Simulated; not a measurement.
TePt:
Space group Cmcm (No. 63); a = 3.937 Å, b = 10.527 Å, c = 3.891 Å, α = 90.00°, β = 90.00°, γ = 90.00°

```json
[
 {"atom": "Te", "site": "4c", "symmetry": "m2m", "x": "0.0000", "y": "0.6436", "z": "0.2500"},
 {"atom": "Pt", "site": "4c", "symmetry": "m2m", "x": "0.0000", "y": "0.1015", "z": "0.7500"}
]
```
(The calculation used a cell of 4 atoms; values per cell refer to that cell.)

Relaxed with PBEsol.

Task: Which orbitals make up the states near the Fermi level in PBEsol (plane waves, PAW)?

Result: Within 0.5 eV of the Fermi level: Te 5p 46 %, Pt 5d 39 %, outside the projected shells 5 %. Projections are on Löwdin-orthogonalised atomic valence shells; empty p or d shells of many metals are not among them.

Task: Tabulate the density of states.

Result: States/eV per cell of 4 atoms, in 0.25 eV bins, energy from the Fermi level.

```
E (eV)  total  Pt 5d  Te 5p  Pt 6s
------  -----  -----  -----  -----
-7.85    0.48   0.06   0.26   0.15
-7.60    0.80   0.10   0.43   0.23
-7.35    1.03   0.15   0.56   0.27
-7.10    1.42   0.23   0.78   0.33
-6.85    2.12   0.44   1.21   0.37
-6.60    3.17   0.82   1.85   0.39
-6.35    3.29   0.90   2.00   0.26
-6.10    1.24   0.43   0.64   0.10
-5.85    2.40   1.06   1.11   0.14
-5.60    3.60   1.69   1.60   0.20
-5.35    5.40   2.86   2.23   0.20
-5.10    4.37   2.46   1.67   0.14
-4.85    3.14   1.93   1.06   0.07
-4.60    5.45   3.56   1.65   0.13
-4.35    4.08   2.91   0.95   0.14
-4.10    3.60   2.76   0.67   0.08
-3.85    4.04   3.22   0.67   0.07
-3.60    5.72   4.27   1.12   0.19
-3.35    4.72   3.69   0.76   0.15
-3.10    3.79   3.02   0.54   0.13
-2.85    5.75   4.97   0.48   0.16
-2.60    9.46   8.41   0.56   0.26
-2.35    6.33   5.37   0.51   0.22
-2.10    6.00   4.82   0.65   0.23
-1.85    4.08   2.97   0.62   0.22
-1.60    2.03   1.32   0.45   0.11
-1.35    1.70   1.02   0.48   0.07
-1.10    2.37   1.33   0.73   0.10
-0.85    3.07   1.59   1.04   0.13
-0.60    2.74   1.28   1.06   0.13
-0.35    2.49   1.09   1.01   0.12
-0.10    2.15   0.87   0.94   0.11
0.15     2.10   0.77   1.03   0.10
0.40     1.87   0.64   0.97   0.09
0.65     1.74   0.54   0.94   0.08
0.90     1.67   0.49   0.93   0.08
1.15     1.66   0.46   0.97   0.08
1.40     1.96   0.52   1.19   0.09
1.65     2.50   0.64   1.59   0.13
1.90     1.45   0.37   0.92   0.07
2.15     1.34   0.32   0.74   0.18
2.40     2.13   0.39   0.78   0.73
2.65     2.21   0.27   0.78   0.85
2.90     2.21   0.22   0.75   0.82
3.15     2.24   0.21   0.76   0.76
3.40     1.90   0.17   0.62   0.60
3.65     1.40   0.10   0.41   0.42
3.90     1.56   0.10   0.43   0.43
4.15     1.28   0.08   0.31   0.39
4.40     0.67   0.04   0.15   0.20
4.65     0.48   0.02   0.06   0.06
```

The start of the workflow was typed in or built on a structure type; neither database checked (COD, Materials Project) lists it. COD files the formula under space group No. 166, 194. Whether it is the stable phase at ambient conditions was not checked. The cell was relaxed with PBEsol under the symmetry of its start; whether a distortion lowers the energy is not shown. The run is not spin-polarised. Spin–orbit coupling is left out wherever it is not named.

Potentials: the earlier of the program's two PAW sets. The files were generated under PBE; for other functionals the program regenerates the frozen cores, and for LDA and PBEsol the local potential too.
